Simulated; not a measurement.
Al2Cu (space group Fm-3m)

Space group Fm-3m (No. 225); a = 5.7267 Å, b = 5.7267 Å, c = 5.7267 Å, α = 90.00°, β = 90.00°, γ = 90.00°

```tsv
atom	site	symmetry	x	y	z
Al	8c	-43m	0.2500	0.2500	0.2500
Cu	4b	m-3m	0.5000	0.5000	0.5000
```
(The calculation used a cell of 3 atoms; values per cell refer to that cell.)

Equation-of-state scan: isotropic scaling of the cell above, V₀ being its volume. Symmetry pins the atoms to their sites.

Computed with PBEsol (plane waves to 420 eV, PAW, scalar-relativistic). k mesh 14×14×14 (Γ-centred), Fermi-Dirac smearing 0.05 eV. Energies are smeared free energies. Al2Cu is run without spin polarisation. Al2Cu was relaxed with its symmetry unable to fall. The relaxation of Al2Cu began in I4/mmm and ended in this group. This structure of Al2Cu comes from the Materials Project and wasn't matched to a measured cell, so whether it has been observed is unchecked; the measured ambient cells at hand have space group No. 140. ΔE is measured from the relaxed starting cell. The last digit holds for this mesh only.

```csv
V (Å³/atom),ΔE (meV/atom)
14.086,61.5
14.477,32.9
14.868,13.9
15.260,3.3
15.651,0.0
16.042,3.1
16.434,11.8
16.825,25.3
17.216,43.1
```

What is the fitted pressure derivative B₀′?

4.4.

What bulk modulus B₀ follows from a third-order Birch-Murnaghan fit?

104 GPa. Check by three points about V = 15.651 Å³/atom, step 0.783: d²E/dV² ≈ (14 − 2·0 + 12) meV / 0.783² = 0.0425 eV/Å⁶, and V·d²E/dV² × 160.2 = 106 GPa.

(Under strain, the slope of the energy per volume gives the stress and its curvature an elastic modulus.)
